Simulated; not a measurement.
AlPd:
```
CELL_PARAMETERS angstrom
      3.05103     0.00000     0.00000
      0.00000     3.05103     0.00000
      0.00000     0.00000     3.05103
ATOMIC_POSITIONS crystal
  Pd 0.00000 0.00000 0.00000
  Al 0.50000 0.50000 0.50000
```

Relaxed with r²SCAN. Special points in fractions of this cell's reciprocal vectors: Γ (0.000, 0.000, 0.000); X (0.000, 0.500, 0.000); M (0.500, 0.500, 0.000); R (0.500, 0.500, 0.500).

Task: List the band energies nearest the Fermi level at these points for the unnamed program at the r²SCAN level (PAW).

Result: In eV from the Fermi level; about four levels below and three above (degenerate sets whole), none deeper than 8.9 eV; points with the same levels are listed once.

| k | below | above |
|---|---|---|
| Γ | -5.44 -5.44 -2.97 -2.97 -2.97 | 4.86 4.86 4.86 |
| X | -4.12 -4.12 -2.82 -1.14 | 6.94 9.81 9.81 |
| M | -3.84 -3.84 -2.88 -2.88 -2.02 | 2.29 2.98 10.02 |
| R | -6.30 -6.30 -6.30 -1.96 -1.96 | 1.82 2.51 2.51 2.51 |

Space group Pm-3m (CsCl type). The start of the workflow was typed in or built on a structure type; the Crystallography Open Database copy checked does not list it. Whether it is the stable phase at ambient conditions was not checked. The cell was relaxed with r²SCAN under the symmetry of its start; whether a distortion lowers the energy is not shown. The run is not spin-polarised. Scalar-relativistic: spin–orbit coupling is off unless named, which matters more the heavier the elements.

Potentials: the later of the program's two PAW sets.
